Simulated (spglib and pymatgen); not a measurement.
## Ag₂O in Pn-3m

```cif
data_Ag4O2
_chemical_formula_sum 'Ag4 O2'
_space_group_name_H-M_alt 'Pn-3m :1'
_space_group_IT_number 224
_space_group_name_Hall 'P 4n 2 3 -1n'
_cell_length_a 4.75399
_cell_length_b 4.75399
_cell_length_c 4.75399
_cell_angle_alpha 90.000
_cell_angle_beta 90.000
_cell_angle_gamma 90.000
loop_
_atom_site_label
_atom_site_type_symbol
_atom_site_symmetry_multiplicity
_atom_site_Wyckoff_symbol
_atom_site_fract_x
_atom_site_fract_y
_atom_site_fract_z
_atom_site_occupancy
Ag1 Ag 4 c 0.75000 0.75000 0.75000 1
O1 O 2 a 0.00000 0.00000 0.00000 1
```

Question: Do the factor-group analysis of the Γ-point phonons.

Answer: Point group m-3m, 6 atoms in the primitive cell, 18 modes. Γ = T2g + A2u + Eu + 3T1u + T2u. Acoustic: T1u. IR active: 2T1u. Raman active: T2g. Silent: A2u + Eu + T2u. (Labels as in phonopy's character tables, standard setting.)

Structure: Materials Project mp-353, relaxed with DFT. Worked out with spglib and pymatgen to 0.01 Å.
